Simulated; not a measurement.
SnI4:
```
CELL_PARAMETERS angstrom
      5.84922     0.00000     0.00000
      0.00000     5.84922     0.00000
      0.00000     0.00000     5.84922
ATOMIC_POSITIONS crystal
  Sn 0.00000 0.00000 0.00000
  I  0.26431 0.73569 0.73569
  I  0.73569 0.73569 0.26431
  I  0.73569 0.26431 0.73569
  I  0.26431 0.26431 0.26431
```

Relaxed with LDA. Special points in fractions of this cell's reciprocal vectors: Γ (0.000, 0.000, 0.000); X (0.000, 0.500, 0.000); M (0.500, 0.500, 0.000); R (0.500, 0.500, 0.500).

Problem. List the band energies nearest the Fermi level at these points for LDA with spin–orbit coupling (plane waves, PAW).

Solution. In eV from the Fermi level; about four levels below and three above (degenerate sets whole), none deeper than 8.9 eV; points with the same levels are listed once.

```json
[
 {"k": "Γ", "below": "-1.00 -1.00 -1.00 -1.00 -0.11 -0.11", "above": "0.02 0.02 0.02 0.02"},
 {"k": "X", "below": "-0.84 -0.84 -0.61 -0.61", "above": "1.62 1.62 2.89 2.89"},
 {"k": "M", "below": "-0.51 -0.51 -0.37 -0.37", "above": "1.74 1.74 3.14 3.14"},
 {"k": "R", "below": "-0.11 -0.11 -0.11 -0.11", "above": "0.00 0.00 3.56 3.56"}
]
```

Space group P-43m. The workflow started from a Materials Project entry (that database holds measured and hypothetical structures alike); the Crystallography Open Database files this formula in space group No. 215, but the cells were not matched. It is not the ambient phase of SnI4, which is a molecular crystal in space group Pa-3 and a semiconductor; the closed gap here is LDA's result for this one-molecule cell, and LDA tends to make gaps too small. The cell was relaxed with LDA under the symmetry of its start; its stability against distortions is not shown here. A crystal of weakly bound molecules computed without a dispersion correction: the cell and the soft elastic constants depend strongly on that.

Potentials: the later of the program's two PAW sets.
